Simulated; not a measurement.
NbN in space group I4_1md (No. 109; Nb on 4a, N on 4a) at seven volumes, PBE (plane waves, PAW), shape and atoms relaxed at each. One row is withheld.

```
V (Å³/atom)  P (GPa)
-----------  -------
9.968          36.24
10.297         22.16
10.625         10.19
10.954          0.00
11.282             ?
11.611        -16.01
11.940        -22.23
```

**Question.** Fit the shown pressures and predict the withheld one.

**Answer.** P = (3/2)B₀(x^(7/2) − x^(5/2))[1 + (3/4)(B′ − 4)(x − 1)] with x = (V₀/V)^(2/3). Least squares on the six rows gives V₀ = 10.954 Å³/atom, B₀ = 312 GPa, B′ = 4.40. At V = 11.282, x = 0.9805 and P = -8.63 GPa. The run itself gave -8.66 GPa.

A made-up cell: these elements were put on the sites of a structure type; neither database checked (COD, Materials Project) lists it. It is not the well-known rock-salt phase (space group No. 225), which forms at high temperature and is metastable at ambient conditions. The cell was relaxed with PBE under the symmetry of its start; whether a distortion lowers the energy is not shown. No spin polarisation was allowed.

Potentials: the later of the program's two PAW sets.
